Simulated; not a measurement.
Nb₂OSTe:
```
Nb2OSTe
1.0
    4.13032     0.00000     0.00000
    0.00000     4.13032     0.00000
    0.00000     0.00000    33.00000
O Nb Te S
1 2 1 1
Direct
  0.00000   0.00000   0.51683
  0.00000   0.50000   0.50621
  0.50000   0.00000   0.50621
  0.50000   0.50000   0.44554
  0.50000   0.50000   0.55446
```
The run is spin-polarised; directions of the spins, atom by atom: 0 ↑ ↓ 0 0.
Free-standing layer in the xy plane with vacuum along z and no interaction between images.

Relaxed with r²SCAN+D4. Special points in fractions of this cell's reciprocal vectors: M (0.500, 0.500, 0.000); Γ (0.000, 0.000, 0.000); X (0.000, 0.500, 0.000).

Question: List the band energies nearest the Fermi level at these points for DFT-r²SCAN+D4 with PAW potentials.

Answer: In eV from the Fermi level; about four levels below and three above (degenerate sets whole), none deeper than 8.9 eV; points with the same levels are listed once.

```csv
k,below,above
M ↑,-3.28 -3.21 -1.51 -0.89,0.28 1.55 2.05
Γ ↑,-2.26 -2.09 -2.05 -0.56,0.65 1.21 1.51
X ↑,-2.85 -2.58 -0.62 -0.62,0.88 0.89 1.42
X ↓,-2.87 -2.76 -0.56 -0.45,0.42 0.68 1.72
```

Space group P4mm (V2Se2O-type). The layer was typed in or built on a layer type; whether it exists free-standing was not checked. Symmetry was held in the r²SCAN+D4 relaxation, as lowered by the spin order; whether a distortion lowers the energy is not shown. Magnetic state: antiferromagnetic, chosen from 2 collinear starts compared on coarse meshes (ties went to the first, and starts can fall back to one state), not a proven ground state. Other orbital occupations within this spin state were not tried. No Hubbard U is applied. Point labels and valley counts follow the cell and symmetry of the run, lower than the named group. Scalar-relativistic: spin–orbit coupling is off unless named, which matters more the heavier the elements.

Potentials: the later of the program's two PAW sets.
